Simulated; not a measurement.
The cell whose phonons are given is a generated cell of Be: the first start was made by placing the elements on the sites of a structure type, and the end was not matched to a known phase here, so it may be hypothetical. Known forms of Be include space group No. 194.

Phonons of a relaxed structure of Be by density-functional perturbation theory (low response-accuracy setting, no LO–TO term) at Γ and zone-boundary points with q components 0 or ½ of the primitive reciprocal vectors. These are r2SCAN (plane waves to 500 eV, PAW, scalar-relativistic) values and carry that method's errors. Γ-centred k-mesh 24×24×24, Fermi–Dirac smearing 0.05 eV. The values are rounded to 5 cm⁻¹; in metals and narrow-gap cells they move by 10 % and more with mesh and smearing.

```xyz
2
Lattice="-2.0989 2.0989 1.0601 2.0989 -2.0989 1.0601 2.0989 2.0989 -1.0601" Properties=species:S:1:pos:R:3 pbc="T T T"
Be     0.0000     2.0989     0.5301
Be     0.0000     0.0000     0.0000
```

Space group I4₁/amd (No. 141), AFLOW prototype A_tI4_141_a (A5, as in Sn).

```tsv
q	wavenumbers (cm⁻¹; i marks imaginary)
Γ	75i, 0 (×3), 570 (×2)
N (½, 0, 0)	435i, 310, 390, 585, 695, 700
X (½, ½, 0)	275i (×2), 325 (×2), 455 (×2)
M (½, ½, ½)	435i (×2), 135i (×2), 600 (×2)
```

It is dynamically unstable: imaginary modes at Γ (75i cm⁻¹), N (½, 0, 0) (435i cm⁻¹), X (½, ½, 0) (275i cm⁻¹), M (½, ½, ½) (435i cm⁻¹).

Following the mode at M (½, ½, ½) (one member of a degenerate set): The pattern moves Be by 1.00 (largest amplitude of each element, relative to the largest of all) and lowers the symmetry to Pnma (No. 62) in a cell of 4 atoms. On relaxation it does not go back: it reaches P6₃/mmc (No. 194), hcp (Mg type), 0.76 eV/atom below the parent; volume -15.4 %.

Be has the hexagonal space group P6₃/mmc (No. 194), the hcp (Mg type) structure, Pearson symbol hP2. Conventional cell: a = b = 2.2631 Å, c = 3.5631 Å, α = β = 90.00°, γ = 120.00°. Be on 2d sees 12 Be at 2.209–2.263 Å (anticuboctahedral). (Neighbours: up to the widest gap in distance over summed covalent radii, below 1.35, at either atom.)

No spin polarisation in the result.
